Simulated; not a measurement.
Input:

Input:
```yaml
crystal:
  lattice:
    - [-2.6331804172, 2.6331804172, 5.2432088934]
    - [2.6331804172, -2.6331804172, 5.2432088934]
    - [2.6331804172, 2.6331804172, -5.2432088934]
  atoms:
    - { symbol: Cu, position: [0.0, 0.0, 0.0] }
    - { symbol: Cu, position: [0.75, 0.25, 0.5] }
    - { symbol: Zn, position: [0.25, 0.75, 0.5] }
    - { symbol: Ge, position: [0.5, 0.5, 0.0] }
    - { symbol: S, position: [0.6305322036, 0.6208720731, 0.4986637026] }
    - { symbol: S, position: [0.1222083705, 0.1318685009, 0.5013362974] }
    - { symbol: S, position: [0.3791279269, 0.8777916295, 0.0096601305] }
    - { symbol: S, position: [0.8681314991, 0.3694677964, 0.9903398695] }
kpoints:
  mp_grid: { grid: [8, 8, 8] }
basis: { xc_grid: 2 }
hamiltonian:
  xc: pbesol
  pseudopotentials: { kind: paw }
scf:
  occupations: { method: gaussian, width: 0.01 }
relax:
  f_tol: 0.002
  max_steps: 60
  cell: { stress_tol: 0.015 }
output: { eigenvalues: true }
```

Output (shortened):

```
Pseudopotential: Cu, paw, valence charge 19
Pseudopotential: Zn, paw, valence charge 12
Pseudopotential: Ge, paw, valence charge 14
Pseudopotential: S, paw, valence charge 6
Functional definition: PBEsol
Crystal: 8 atoms, lattice volume = 145.418 Å³
Basis set: ecut = 420 eV, 2881 PW (Γ), exchange–correlation on 90×90×90 points (8 copies of the dense FFT grid, shifted against one another)
Bands: 53, of which v1, the nominal top of the filled ones, is band 44 counted from 1 (43 counted from 0)
Symmetry: 4 space group operations
Space group: I-4 (ITA 82), of the structure as read, at distance tolerance 5.3e-5 Å
k-points: 78 of 512 (time reversal used)
SCF iter   1: F=—  HF=-24255.431114 eV  |F-HF|=—  |Δ(HF+E_count)|=         —  Δρ=1.03e-2  dr2=1.08e-1  ethr=1.77e-3  ⟨swp⟩=6.3  Hψ=15867  notcnv=0
preconditioner: auto → Resta (q_TF=auto, 2.509 Å⁻¹)
SCF iter   2: F=—  HF=-24255.430727 eV  |F-HF|=—  |Δ(HF+E_count)|=   3.87e-4  Δρ=9.69e-3  dr2=9.42e-2  ethr=1.23e-4  ⟨swp⟩=2.0  Hψ=8613  notcnv=0  defer=281
SCF iter   3: F=—  HF=-24255.409899 eV  |F-HF|=—  |Δ(HF+E_count)|=   2.08e-2  Δρ=2.79e-3  dr2=9.11e-3  ethr=1.07e-4  ⟨swp⟩=2.0  Hψ=5562  notcnv=0  defer=281
SCF iter   4: F=—  HF=-24255.408316 eV  |F-HF|=—  |Δ(HF+E_count)|=   1.58e-3  Δρ=6.62e-4  dr2=5.78e-4  ethr=1.03e-5  ⟨swp⟩=2.1  Hψ=6349  notcnv=0  defer=279
SCF iter   5: F=—  HF=-24255.408212 eV  |F-HF|=—  |Δ(HF+E_count)|=   1.05e-4  Δρ=2.79e-4  dr2=1.18e-4  ethr=6.56e-7  ⟨swp⟩=2.0  Hψ=5591  notcnv=0  defer=279
SCF iter   6: F=—  HF=-24255.408259 eV  |F-HF|=—  |Δ(HF+E_count)|=   4.72e-5  Δρ=2.95e-4  dr2=8.79e-5  ethr=1.34e-7  ⟨swp⟩=2.0  Hψ=5959  notcnv=0  defer=279
SCF iter   7: F=—  HF=-24255.408276 eV  |F-HF|=—  |Δ(HF+E_count)|=   1.74e-5  Δρ=1.66e-4  dr2=2.70e-5  ethr=9.98e-8  ⟨swp⟩=2.0  Hψ=5151  notcnv=0  defer=279
SCF iter   8: F=—  HF=-24255.408274 eV  |F-HF|=—  |Δ(HF+E_count)|=   2.07e-6  Δρ=5.04e-5  dr2=2.47e-6  ethr=3.07e-8  ⟨swp⟩=2.0  Hψ=4679  notcnv=0  defer=279
SCF iter  11: F=-24255.408275 eV  HF=-24255.408275 eV  |F-HF|=1.06e-7  |Δ(HF+E_count)|=   2.68e-8  Δρ=1.02e-5  dr2=9.62e-8  ethr=1.14e-10  ⟨swp⟩=9.0  Hψ=16996  notcnv=0
SCF 1 converged in 11 iterations: F = -24255.408275 eV  dr2 = 9.62e-8
relax step   1: F+E_penalty+E_count = -24255.40827505 eV  Δ(F+E_penalty+E_count) = +0.000e0 eV  max|allowed force component| = 8.900e-3 eV/Å  Δτ_max = 0.0000 Å  P = -0.006 GPa  Ω = 145.418 Å³  (11 SCF iters, dr2 threshold 1.00e-7 eV, accepted)
Crystal: 8 atoms, lattice volume = 145.413 Å³
iter 1 solved again at ethr=4.47e-9 eV; its pass at ethr=3.10e-3 eV (dr2=3.93e-6 eV) is discarded
SCF iter   1: F=—  HF=-24255.408298 eV  |F-HF|=—  |Δ(HF+E_count)|=         —  Δρ=6.57e-5  dr2=4.22e-6  ethr=4.47e-9  ⟨swp⟩=2.0  Hψ=15545  notcnv=0
preconditioner: auto → Resta (q_TF=auto, 2.509 Å⁻¹)
SCF iter   2: F=—  HF=-24255.408292 eV  |F-HF|=—  |Δ(HF+E_count)|=   5.57e-6  Δρ=6.38e-5  dr2=3.75e-6  ethr=4.47e-9  ⟨swp⟩=2.0  Hψ=7488  notcnv=0
SCF iter   3: F=—  HF=-24255.408292 eV  |F-HF|=—  |Δ(HF+E_count)|=   8.11e-7  Δρ=2.07e-5  dr2=4.02e-7  ethr=4.26e-9  ⟨swp⟩=2.0  Hψ=7410  notcnv=0
SCF iter   4: F=—  HF=-24255.408291 eV  |F-HF|=—  |Δ(HF+E_count)|=   5.00e-8  Δρ=5.75e-6  dr2=3.07e-8  ethr=4.57e-10  ⟨swp⟩=2.0  Hψ=4914  notcnv=0
SCF iter   5: F=—  HF=-24255.408291 eV  |F-HF|=—  |Δ(HF+E_count)|=   2.21e-9  Δρ=5.36e-6  dr2=2.69e-8  ethr=3.49e-11  ⟨swp⟩=2.0  Hψ=7566  notcnv=0
SCF iter   6: F=—  HF=-24255.408291 eV  |F-HF|=—  |Δ(HF+E_count)|=   3.11e-9  Δρ=2.69e-6  dr2=6.83e-9  ethr=3.05e-11  ⟨swp⟩=1.4  Hψ=4174  notcnv=0
SCF iter   7: F=-24255.408291 eV  HF=-24255.408291 eV  |F-HF|=6.48e-10  |Δ(HF+E_count)|=   1.08e-9  Δρ=8.07e-7  dr2=6.43e-10  ethr=5.63e-12  ⟨swp⟩=4.0  Hψ=12516  notcnv=0
SCF 2 converged in 7 iterations: F = -24255.408291 eV  dr2 = 6.43e-10
relax step   2: F+E_penalty+E_count = -24255.40829148 eV  Δ(F+E_penalty+E_count) = -1.643e-5 eV  max|allowed force component| = 4.769e-3 eV/Å  Δτ_max = 0.0004 Å  P = -0.002 GPa  Ω = 145.413 Å³  energy of the carried Pulay correction = +1.490e-6 eV  (7 SCF …
Crystal: 8 atoms, lattice volume = 145.413 Å³
iter 1 solved again at ethr=6.43e-9 eV; its pass at ethr=3.10e-3 eV (dr2=5.66e-6 eV) is discarded
SCF iter   1: F=—  HF=-24255.408305 eV  |F-HF|=—  |Δ(HF+E_count)|=         —  Δρ=7.87e-5  dr2=6.09e-6  ethr=6.43e-9  ⟨swp⟩=2.0  Hψ=15547  notcnv=0
preconditioner: auto → Resta (q_TF=auto, 2.509 Å⁻¹)
SCF iter   2: F=—  HF=-24255.408299 eV  |F-HF|=—  |Δ(HF+E_count)|=   5.33e-6  Δρ=7.61e-5  dr2=5.32e-6  ethr=6.43e-9  ⟨swp⟩=2.0  Hψ=7488  notcnv=0
SCF iter   3: F=—  HF=-24255.408298 eV  |F-HF|=—  |Δ(HF+E_count)|=   1.14e-6  Δρ=2.56e-5  dr2=6.13e-7  ethr=6.04e-9  ⟨swp⟩=2.0  Hψ=7410  notcnv=0
SCF iter   4: F=—  HF=-24255.408298 eV  |F-HF|=—  |Δ(HF+E_count)|=   7.81e-8  Δρ=5.82e-6  dr2=3.14e-8  ethr=6.97e-10  ⟨swp⟩=2.0  Hψ=4914  notcnv=0
SCF iter   5: F=—  HF=-24255.408298 eV  |F-HF|=—  |Δ(HF+E_count)|=   1.37e-8  Δρ=8.93e-6  dr2=7.50e-8  ethr=3.56e-11  ⟨swp⟩=2.0  Hψ=7566  notcnv=0
SCF iter   6: F=—  HF=-24255.408298 eV  |F-HF|=—  |Δ(HF+E_count)|=   1.37e-8  Δρ=1.36e-6  dr2=1.87e-9  ethr=3.56e-11  ⟨swp⟩=2.0  Hψ=5416  notcnv=0
SCF iter   7: F=-24255.408298 eV  HF=-24255.408298 eV  |F-HF|=3.64e-11  |Δ(HF+E_count)|=  2.91e-10  Δρ=4.01e-7  dr2=1.73e-10  ethr=1.62e-12  ⟨swp⟩=4.0  Hψ=12812  notcnv=0
SCF 3 converged in 7 iterations: F = -24255.408298 eV  dr2 = 1.73e-10
relax step   3: F+E_penalty+E_count = -24255.40829795 eV  Δ(F+E_penalty+E_count) = -6.466e-6 eV  max|allowed force component| = 6.886e-5 eV/Å  Δτ_max = 0.0005 Å  P = +0.000 GPa  Ω = 145.413 Å³  energy of the carried Pulay correction = +1.432e-6 eV  (7 SCF …
Crystal: 8 atoms, lattice volume = 145.413 Å³
iter 1 solved again at ethr=1.37e-7 eV; its pass at ethr=3.10e-3 eV (dr2=1.21e-4 eV) is discarded
SCF iter   1: F=—  HF=-24255.408281 eV  |F-HF|=—  |Δ(HF+E_count)|=         —  Δρ=7.62e-7  dr2=4.92e-10  ethr=1.37e-7  ⟨swp⟩=3.2  Hψ=27453  notcnv=0
preconditioner: auto → Resta (q_TF=auto, 2.509 Å⁻¹)
SCF iter   2: F=—  HF=-24255.408297 eV  |F-HF|=—  |Δ(HF+E_count)|=   1.59e-5  Δρ=5.19e-7  dr2=2.35e-10  ethr=1.00e-12  ⟨swp⟩=3.5  Hψ=11078  notcnv=0
SCF iter   3: F=—  HF=-24255.408297 eV  |F-HF|=—  |Δ(HF+E_count)|=  6.55e-11  Δρ=3.02e-7  dr2=8.31e-11  ethr=1.00e-12  ⟨swp⟩=2.0  Hψ=4524  notcnv=0
SCF iter   4: F=—  HF=-24255.408297 eV  |F-HF|=—  |Δ(HF+E_count)|=  2.18e-11  Δρ=2.09e-7  dr2=4.32e-11  ethr=1.00e-12  ⟨swp⟩=1.0  Hψ=4134  notcnv=0
SCF iter   5: F=—  HF=-24255.408297 eV  |F-HF|=—  |Δ(HF+E_count)|=  7.28e-12  Δρ=1.79e-7  dr2=3.34e-11  ethr=1.00e-12  ⟨swp⟩=1.0  Hψ=4134  notcnv=0
SCF iter   6: F=-24255.408297 eV  HF=-24255.408297 eV  |F-HF|=3.64e-12  |Δ(HF+E_count)|=  7.28e-12  Δρ=6.91e-8  dr2=5.47e-12  ethr=1.00e-12  ⟨swp⟩=4.0  Hψ=17388  notcnv=0
SCF 4 converged in 6 iterations: F = -24255.408297 eV  dr2 = 5.47e-12
relax step   4: F+E_penalty+E_count = -24255.40829729 eV  Δ(F+E_penalty+E_count) = +6.550e-7 eV  max|allowed force component| = 7.105e-5 eV/Å  Δτ_max = 0.0000 Å  P = +0.000 GPa  Ω = 145.413 Å³  stress off target by 1.75e-4 GPa  SCF on the basis re-selected at …
basis re-selected at this cell: Δ(F+E_penalty+E_count) = +6.550e-7 eV, ΔP = +0.000 GPa vs the last step
the relaxation is at rest under the 4 symmetry operations that the run kept from its start: a minimum is not shown …
SCF converged after 6 iterations
Free energy (F): -24255.408297 eV
Harris-Foulkes:  -24255.408297 eV  (|F-HF|=3.64e-12)
Internal energy: -24255.408297 eV  (E = F + TS)
E sigma→0 (E₀):  -24255.408297 eV
Fermi energy:    8.729160 eV
--- Per-component energies (eV) ---
  E_band       = -1121.220503
  E_kinetic    = 1272.889143
  E_local      = -16100.700607  (includes V_loc(G=0)·N_el)
  E_nonlocal   = 1945.971683
  E_hartree    = 7052.200243
  E_xc         = -772.618090
  E_vxc        = -696.959841  (∫ρ·V_xc dr)
  E_paw        = -9369.877771  (= ΣΔE_a)
  E_vpaw       = -1646.821478  (= ΣTr[D̂ρ^β])
  E_aug_tail   = 0.000337  (compensation charges beyond the density's cutoff)
  E_ewald      = -8285.648729
  E_core_change = 2.375493  (= ΣΔE_core)
  E_smearing   =  0.000000  (= −TS)
  E_closure    =  0.000000  (closes the sum)
  Σ components = -24255.408297   (vs F -24255.408297, Δ=0.00e0)
  [band-id]    e_kinetic+e_local+e_nonlocal+2·e_hartree+e_vxc+e_vpaw+e_augmentation_tail = -1121.220276   (vs E_band -1121.220503, Δ=2.27e-4)
--- Forces (eV/Å), atoms counted from 1 ---
  atom   1  Cu     0.00000000     0.00000000     0.00000000
  atom   2  Cu     0.00000000     0.00000000     0.00000000
  atom   3  Zn     0.00000000     0.00000000     0.00000000
  atom   4  Ge     0.00000000     0.00000000     0.00000000
  atom   5  S     -0.00002043    -0.00007105     0.00004736
  atom   6  S      0.00002043     0.00007105     0.00004736
  atom   7  S     -0.00007105     0.00002043    -0.00004736
  atom   8  S      0.00007105    -0.00002043    -0.00004736
  max |Σ_I F_I| component: 1.68e-16 eV/Å
--- Stress (GPa, compression-positive) ---
        0.000175       0.000000       0.000000
        0.000000       0.000175       0.000000
        0.000000       0.000000      -0.000056
  P = ⅓ Tr σ = 0.0001 GPa (0.001 kbar)
--- Band table (eV; the first three rows and the last of 78) ---
  k-point 0: bands = ["-103.2203", "-103.2036", "-60.8111", "-60.7780", "-60.7780", "-60.7423", "-60.7192", "-60.7192", "-17.1718", "-17.1703", "-17.1703", "-17.1295", "-17.1281", "-6.7443", "-4.8143", "-4.8097", "-4.8097", "-0.7278", "1.1353", "1.2310", …
  k-point 1: bands = ["-103.2203", "-103.2036", "-60.8111", "-60.7780", "-60.7780", "-60.7423", "-60.7192", "-60.7192", "-17.1718", "-17.1703", "-17.1703", "-17.1294", "-17.1281", "-6.6554", "-4.9075", "-4.8649", "-4.8136", "-0.6479", "1.1456", "1.2127", …
  k-point 2: bands = ["-103.2203", "-103.2036", "-60.8111", "-60.7780", "-60.7780", "-60.7423", "-60.7192", "-60.7192", "-17.1719", "-17.1704", "-17.1703", "-17.1293", "-17.1281", "-6.4142", "-5.1111", "-4.9916", "-4.8437", "-0.5315", "1.1405", "1.2047", …
  k-point 77: bands = ["-103.2203", "-103.2036", "-60.8111", "-60.7780", "-60.7780", "-60.7423", "-60.7192", "-60.7192", "-17.1718", "-17.1703", "-17.1703", "-17.1295", "-17.1281", "-6.2918", "-5.5569", "-4.8258", "-4.8258", "-0.5464", "1.1038", "1.1850", …
--- Relaxed structure (3 steps of the walk, 3 accepted, 1 SCFs on fresh bases) ---
  F+E_penalty+E_count = -24255.40829729 eV   max|allowed force component| = 7.105e-5 eV/Å   (the final SCF, on the basis selected at the relaxed cell)
  cell:  # Å, volume = 145.4134 Å³
    - [-2.6335230254913298, 2.6335230254913298, 5.241674965449588]
    - [2.6335230254913298, -2.6335230254913298, 5.241674965449588]
    - [2.6335230254913298, 2.6335230254913298, -5.241674965449588]
  atoms:
    - { symbol: Cu, position: [-1.0624858193199513e-17, 9.542588922074139e-18, 0.0] }
    - { symbol: Cu, position: [0.75, 0.25, 0.49999999999999994] }
    - { symbol: Zn, position: [0.25, 0.75, 0.49999999999999994] }
    - { symbol: Ge, position: [0.5, 0.5, 0.0] }
    - { symbol: S, position: [0.6304424897590044, 0.6206747857892735, 0.49845518270386135] }
    - { symbol: S, position: [0.12221960308541203, 0.13198730705514305, 0.5015448172961384] }
    - { symbol: S, position: [0.37932521421072657, 0.8777803969145879, 0.009767703969731034] }
    - { symbol: S, position: [0.8680126929448568, 0.36955751024099537, 0.9902322960302689] }
```

Cost: roughly 4 core-minutes on shared cores.

Symmetry was held in the PBEsol relaxation. No spin polarisation was allowed. Scalar-relativistic: spin–orbit coupling is off unless named, which matters more the heavier the elements.

Potentials: the later of the program's two PAW sets.

The program is a plane-wave DFT code.
